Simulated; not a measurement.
Mn3SiN (anti-perovskite) was relaxed and computed twice (plane waves, PAW), once with PBE and once with PBEsol.

|  | run 1 | run 2 |
|---|---|---|
| cell | a = 3.719 Å, b = 3.719 Å, c = 3.719 Å, α = 90.00°, β = 90.00°, γ = 90.00° | a = 3.6777 Å, b = 3.6777 Å, c = 3.6777 Å, α = 90.00°, β = 90.00°, γ = 90.00° |
| ΔH_f (eV/atom) | -0.28 | -0.40 |
| B₀ by P(V) fit (GPa) | 247 | 283 |
| spin order, net moment (μB/atom) | ferromagnetic; net 0.39 | ferromagnetic; net 0.37 |

Problem. Which run used which functional?

Solution. Run 1 is PBE, run 2 is PBEsol.

Spin orders computed, not proven ground states: Mn3SiN, anti-perovskite with PBE ferromagnetic; Mn3SiN, anti-perovskite with PBEsol ferromagnetic. Typed or built starts, not in the databases checked: Mn3SiN, anti-perovskite. All cells were relaxed under the symmetry of their starts (and spin orders); stability against distortions was not tested throughout.

Potentials: the earlier of the program's two PAW sets. The files were generated under PBE; for other functionals the program regenerates the frozen cores, and for LDA and PBEsol the local potential too.

The program is a plane-wave DFT code.

Formation energies count from the lowest solids of the elements computed at the same level, not from gases.
